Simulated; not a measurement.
Input file for the unnamed code:

Unnamed-code input:
```yaml
crystal:
  lattice:
    - [0.0, 4.1431638525, 4.4498393117]
    - [2.4647426388, 0.0, 4.4498393117]
    - [2.4647426388, 4.1431638525, 0.0]
  atoms:
    - { symbol: Al, position: [0.0831179449, 0.4168820551, 0.0831179449] }
    - { symbol: Al, position: [0.4168820551, 0.0831179449, 0.4168820551] }
    - { symbol: Al, position: [0.1668820551, 0.8331179449, 0.1668820551] }
    - { symbol: Al, position: [0.8331179449, 0.1668820551, 0.8331179449] }
    - { symbol: W, position: [0.75, 0.75, 0.75] }
    - { symbol: W, position: [0.5, 0.5, 0.5] }
kpoints:
  mp_grid: { grid: [11, 11, 11] }
hamiltonian:
  xc: r2scan
  pseudopotentials: { paw: { folder: ./paw }, kind: paw }
scf:
  occupations: { method: gaussian, width: 0.1 }
relax:
  f_tol: 0.002
  max_steps: 60
  cell: { stress_tol: 0.015 }
output: { eigenvalues: true }
```

Output (shortened):

```
Relaxation: its limit of steps is 60 (relax.max_steps)
Pseudopotentials: kind: paw
Pseudopotential: Al, paw, valence charge 3
Pseudopotential: W, paw, valence charge 14
Functional definition: r2SCAN
Crystal: 6 atoms, lattice volume = 90.882 Å³
Basis set: ecut = 500 eV, 2291 PW (Γ), exchange–correlation on 180×160×144 points (64 copies of the dense FFT grid, shifted against one another)
Bands: 26, of which v1, the nominal top of the filled ones, is band 20 counted from 1 (19 counted from 0)
Symmetry: 8 space group operations
Space group: Fddd (ITA 70), of the structure as read, at distance tolerance 4.5e-5 Å
k-points: 216 of 1331
PAW frozen core: Al, regenerated for the run's functional
PAW frozen core: W, regenerated for the run's functional
Initial density: superposition of atomic densities (chi_scale 0.1, normalization cell, long waves kept (reshape's long-wave potential 0.00 eV rms))
Initial wavefunctions: pseudopotential atomic-orbital guess
Eigensolver: davidson
Functional: x = r2scan, c = r2scan; τ floored in thin density (d = 2e-4 eV/Å³)
all-band conjugate gradients solve this SCF's bands
SCF 1 converged in 7 iterations: F = -22958.582121 eV  dr2 = 3.55e-8
relax step   1: F+E_penalty+E_count = -22958.58212142 eV  Δ(F+E_penalty+E_count) = +0.000e0 eV  max|allowed force component| = 1.254e-2 eV/Å  Δτ_max = 0.0000 Å  P = +0.016 GPa  Ω = 90.882 Å³  (7 SCF iters, dr2 threshold 1.00e-7 eV, accepted)
density extrapolation: transplant  |δρ|_rms = 3.575e-2 e/Å³  SAD shift = 4.711e-4 e/Å³
Crystal: 6 atoms, lattice volume = 90.898 Å³
Initial density: handed on by an earlier stage of this run
Initial wavefunctions: those handed on with the density
SCF 2 converged in 4 iterations: F = -22958.582147 eV  dr2 = 3.15e-9
relax step   2: F+E_penalty+E_count = -22958.58214739 eV  Δ(F+E_penalty+E_count) = -2.597e-5 eV  max|allowed force component| = 6.737e-4 eV/Å  Δτ_max = 0.0013 Å  P = -0.021 GPa  Ω = 90.898 Å³  energy of the carried Pulay correction = -2.040e-6 eV  (4 SCF …
density extrapolation: transplant  |δρ|_rms = 3.576e-2 e/Å³  SAD shift = 4.150e-4 e/Å³
Crystal: 6 atoms, lattice volume = 90.874 Å³
SCF 3 converged in 4 iterations: F = -22958.582151 eV  dr2 = 6.00e-9
relax step   3: F+E_penalty+E_count = -22958.58215056 eV  Δ(F+E_penalty+E_count) = -3.169e-6 eV  max|allowed force component| = 5.229e-3 eV/Å  Δτ_max = 0.0005 Å  P = +0.014 GPa  Ω = 90.874 Å³  energy of the carried Pulay correction = +1.036e-6 eV  (4 SCF …
density extrapolation: transplant  |δρ|_rms = 3.576e-2 e/Å³  SAD shift = 1.901e-4 e/Å³
Crystal: 6 atoms, lattice volume = 90.884 Å³
SCF 4 converged in 4 iterations: F = -22958.582160 eV  dr2 = 2.50e-9
relax step   4: F+E_penalty+E_count = -22958.58215996 eV  Δ(F+E_penalty+E_count) = -9.409e-6 eV  max|allowed force component| = 6.336e-5 eV/Å  Δτ_max = 0.0005 Å  P = +0.002 GPa  Ω = 90.884 Å³  energy of the carried Pulay correction = -2.672e-7 eV  (4 SCF …
Crystal: 6 atoms, lattice volume = 90.884 Å³
Initial wavefunctions: pseudopotential atomic-orbital guess (no wavefunctions were taken with the density)
SCF 5 converged in 5 iterations: F = -22958.582160 eV  dr2 = 1.73e-13
relax step   5: F+E_penalty+E_count = -22958.58215995 eV  Δ(F+E_penalty+E_count) = +1.107e-8 eV  max|allowed force component| = 5.934e-5 eV/Å  Δτ_max = 0.0000 Å  P = +0.002 GPa  Ω = 90.884 Å³  stress off target by 6.39e-3 GPa  SCF on the basis re-selected at …
SCF converged after 5 iterations
Stability not checked: this state was not tested for a lower state beside it, because too few of the mixer's solves of this state at the end of the SCF gave a …
Free energy (F): -22958.582160 eV
Harris-Foulkes:  -22958.582160 eV  (|F-HF|=7.28e-12)
Internal energy: -22958.571740 eV  (E = F + TS)
E sigma→0 (E₀):  -22958.576950 eV
Entropy (-TS):   -0.010420 eV (-1.737 meV/atom)
Fermi energy:    12.630517 eV
--- Per-component energies (eV) ---
  E_band       = -339.180809
  E_kinetic    = 940.829436
  E_local      = -2095.677898  (includes V_loc(G=0)·N_el)
  E_nonlocal   = -9.570791
  E_hartree    = 890.448556
  E_xc         = -642.723275
  E_vxc        = -634.050103  (∫ρ·V_xc dr)
  E_paw        = -19115.852377  (= ΣΔE_a)
  E_vpaw       = -353.356250  (= ΣTr[D̂ρ^β])
  E_aug_tail   = 0.000133  (compensation charges beyond the density's cutoff)
  E_vtau       = 31.747542  (kinetic-family band-sum trace: ∫τ·v_τ [+ j·A + Jᵃ·Aᵃ] dr)
  E_ewald      = -2924.608783
  E_core_change = -1.416740  (= ΣΔE_core)
  E_smearing   = -0.010420  (= −TS)
  E_closure    =  0.000000  (closes the sum)
  Σ components = -22958.582160   (vs F -22958.582160, Δ=0.00e0)
--- Forces (eV/Å), atoms counted from 1 ---
  atom   1  Al     0.00000000    -0.00005934     0.00000000
  atom   2  Al     0.00000000     0.00005934     0.00000000
  atom   3  Al     0.00000000     0.00005934     0.00000000
  atom   4  Al     0.00000000    -0.00005934     0.00000000
  atom   5  W      0.00000000     0.00000000     0.00000000
  atom   6  W      0.00000000     0.00000000     0.00000000
  max |Σ_I F_I| component: 6.94e-18 eV/Å
--- Stress (GPa, compression-positive) ---
        0.006388       0.000000       0.000000
        0.000000      -0.002360       0.000000
        0.000000       0.000000       0.000530
  P = ⅓ Tr σ = 0.0015 GPa (0.015 kbar)
  The stress holds the Pulay correction. Without it, at fixed plane waves, as pw.x and ABINIT print it: P = -0.0193 GPa
  The stress includes an estimate of the error left by incomplete SCF convergence (largest component 0.0000 GPa).
--- Band table (eV; the first three rows and the last of 216) ---
  k-point 0: bands = ["-62.4848", "-62.4727", "-26.1964", "-26.1591", "-26.0592", "-26.0454", "-26.0168", "-25.9974", "1.8188", "7.3226", "8.7944", "8.9245", "9.5759", "9.9668", "10.2773", "10.6409", "10.7270", "10.7780", "11.8393", "12.1337", "13.1865", …
  k-point 1: bands = ["-62.4846", "-62.4729", "-26.1955", "-26.1589", "-26.0616", "-26.0471", "-26.0145", "-25.9975", "1.9225", "7.3157", "8.4388", "8.9687", "9.1984", "10.3090", "10.5123", "10.6077", "10.7452", "10.8840", "11.7696", "12.1182", "12.8545", …
  k-point 2: bands = ["-62.4841", "-62.4734", "-26.1934", "-26.1575", "-26.0705", "-26.0478", "-26.0100", "-25.9976", "2.2302", "7.2525", "7.8333", "8.7258", "9.0891", "10.1230", "10.3455", "10.7866", "11.1128", "11.3680", "11.7513", "12.1171", "12.4878", …
  k-point 215: bands = ["-62.4788", "-62.4786", "-26.1399", "-26.1343", "-26.1153", "-26.1098", "-25.9909", "-25.9906", "4.0441", "4.0458", "7.9092", "8.1896", "9.8220", "10.0652", "10.5649", "10.6836", "11.4655", "11.4865", "12.0016", "12.0873", "13.4425", …
  band table: 26 of 26 bands, residual norms ≤ 1.0e-3 eV
--- Relaxed structure (4 steps of the walk, 4 accepted, 1 SCFs on fresh bases) ---
  F+E_penalty+E_count = -22958.58215995 eV   max|allowed force component| = 5.934e-5 eV/Å   (the final SCF, on the basis selected at the relaxed cell)
to start a new deck from the relaxed geometry:
  cell:  # Å, volume = 90.8841 Å³
    - [0.0, 4.143901784273717, 4.450367449173411]
    - [2.4640670720747044, 0.0, 4.450367449173411]
    - [2.4640670720747044, 4.143901784273717, 0.0]
  atoms:
    - { symbol: Al, position: [0.08326855241618103, 0.41673144758381897, 0.08326855241618103] }
    - { symbol: Al, position: [0.41673144758381886, 0.08326855241618114, 0.41673144758381886] }
    - { symbol: Al, position: [0.16673144758381897, 0.833268552416181, 0.16673144758381897] }
    - { symbol: Al, position: [0.833268552416181, 0.16673144758381897, 0.8332685524161811] }
    - { symbol: W, position: [0.7499999999999999, 0.7499999999999999, 0.7500000000000001] }
    - { symbol: W, position: [0.49999999999999994, 0.5, 0.5] }
```

Cost: roughly 7 core-minutes on shared cores.

The start of the workflow was typed in or built on a structure type; neither database checked (COD, Materials Project) lists it. Its standing as an ambient phase is unchecked. Symmetry was held in the r²SCAN relaxation; whether a distortion lowers the energy is not shown. No spin polarisation was allowed. Scalar-relativistic: spin–orbit coupling is off unless named, which matters more the heavier the elements.

Potentials: the earlier of the program's two PAW sets. The files were generated under PBE; for other functionals the program regenerates the frozen cores, and for LDA and PBEsol the local potential too.

The unnamed code is a plane-wave DFT program.
